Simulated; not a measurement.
Candidates compared on computed values. All rows share the structure (Cu3Au type) and keep Ni fixed, while the element on the remaining site is varied. Ratios to the reference expose how stiffness follows bond length.

The reference row is Ni3Si.

Methods, by column: bond length, volume per atom: r²SCAN, relaxed cell; bulk modulus, shear modulus: r²SCAN, elastic tensor, Hill average; gap: r²SCAN.

No claim is made that these are known or stable phases: Ni3Ge (Cu3Au type). Magnetic states: FeNi3 ferromagnetic, the lowest of the collinear orders tried; Ni3Al ferromagnetic, as set for this run. Functionals of the SCAN family are commonly reported to give itinerant 3d magnets too large moments and volumes. Run without spin polarisation: Ni3Si, Ni3Ge (Cu3Au type). No gap (0.00) means none at this level, which can close a small real gap. Spin–orbit coupling is left out unless named.

Definitions used: ln(d/d_ref), a natural logarithm; ln(K/K_ref), a natural logarithm; relative value = row/reference.

```
crystal                        shortest bond (Å)  V (Å³/atom)  K (GPa)  G (GPa)  gap (eV)  ln(d/d_ref)  ln(K/K_ref)  K (relative)
-----------------------------  -----------------  -----------  -------  -------  --------  -----------  -----------  ------------
FeNi3 (Cu3Au type)                         2.485        10.85      211      106      0.00        0.014       −0.129          0.48
Ni3Si (Cu3Au type), reference              2.450        10.39      240      122      0.00        0.000        0.000          1.00
Ni3Al (Cu3Au type)                         2.493        10.96      202     99.4      0.00        0.017       −0.172          0.84
Ni3Ge (Cu3Au type)                         2.498        11.02      215     99.7      0.00        0.019       −0.110          0.90
```

One entry in the column «K (relative)» was worked out wrongly. Which, and what should it be?

The row of FeNi3 shows 0.48. From its own inputs, relative bulk modulus: 211/240 = 0.88. The other rows agree with the rules.

With the correction: In order of relative bulk modulus, highest first: Ni3Si (1.00 ± 0.050), Ni3Ge (Cu3Au type) (0.90 ± 0.045) ≈ FeNi3 (0.88 ± 0.044) ≈ Ni3Al (0.84 ± 0.042). The ± follows from allowances picked for this note (bulk modulus 5 %), carried to first order and added in quadrature, each row's own inputs moving alone; ≈ joins neighbours closer than their two ± added in quadrature.

Members need not be the stable phase of their formula. Rows are a sample of the computed members of this series, without regard to agreement with measurement. Limits of the draw: for moduli and speeds, an anisotropy index under 2.5, no layered crystals. As a rule kept out of such tables: 4f compounds, cells found unstable in the tests at hand, cells close to a higher symmetry, and runs set to a pressure or over 12 % in volume from the crystal's fullest run.
